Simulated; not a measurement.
An input:

Input:
```yaml
crystal:
  lattice:
    - [4.3990913947, 0.0, 0.0]
    - [0.0, 4.3990913947, 0.0]
    - [0.0, 0.0, 6.1848621584]
  atoms:
    - { symbol: Cd, position: [0.5, 0.0, 0.767628916] }
    - { symbol: Cd, position: [0.0, 0.5, 0.232371084] }
    - { symbol: Te, position: [0.0, 0.0, 0.5] }
    - { symbol: Se, position: [0.5, 0.5, 0.0] }
kpoints:
  mp_grid: { grid: [6, 6, 5] }
  band_path:
    path:
      - [[0.0, 0.0, 0.0], [0.0, 0.5, 0.0], [0.5, 0.5, 0.0], [0.0, 0.0, 0.0], [0.0, 0.0, 0.5], [0.0, 0.5, 0.5], [0.5, 0.5, 0.5], [0.0, 0.0, 0.5]]  # Γ-X-M-Γ-Z-R-A-Z
      - [[0.0, 0.5, 0.0], [0.0, 0.5, 0.5]]  # X-R
      - [[0.5, 0.5, 0.0], [0.5, 0.5, 0.5]]  # M-A
      - [VBM, CBM]
    npoints: 12
basis: { xc_grid: 2 }
hamiltonian:
  xc: lda
  pseudopotentials: { kind: paw }
scf:
  n_extra_bands: 8
  convergence: { dr2_threshold: 0.0000000001 }
  occupations: { method: fixed }
checkpoint: { write: static.run }
output:
  forces: true
  stress: true
  eigenvalues: true
  cutoff_correction: 700 eV
  dos:
    e_range: [-15.0, 12.0]
    de: 0.05
    nscf_kmesh: { grid: [10, 10, 7] }
    projected: { site_lists: { cell: [Cd, Se, Te] } }
```

### Question
How many symmetry operations and irreducible k-points will the run report?

### Answer
8 operations, 30 of 180 k-points.

### Question
With a cutoff of 420 eV, how many plane waves at Γ?

### Answer
2389.

It took very roughly 2.4 core-minutes on shared server cores.

Space group P-4m2. The workflow started from a Materials Project entry (that database holds measured and hypothetical structures alike); the Crystallography Open Database copy checked does not list it. Its standing as an ambient phase is unchecked. The LDA relaxation kept the symmetry of its start; of distortions, only those at the zone centre were tested. Spin–orbit coupling is left out wherever it is not named.

Potentials: the later of the program's two PAW sets.

The program is a plane-wave DFT code.
